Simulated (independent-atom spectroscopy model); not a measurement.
Ion backscattering of Sc₂MnSe₄

Material: Sc₂MnSe₄, density 4.443 g/cm³ (from a DFT-relaxed cell). Simulated ion backscattering from a thin film (Rutherford cross sections with L'Ecuyer screening, mean atomic weights, no energy loss or resonances); ideal resolution, and atoms about as light as the ion give no peak.

Conditions: 2 MeV ⁴He ions, scattering angle 160°.

```tsv
energy (keV)	assignment	relative intensity	kinematic factor	cross section (b/sr)
1415	Sc	18.9	0.7073	0.597
1507	Mn	13.5	0.7534	0.849
1643	Se	100.0	0.8214	1.58
```
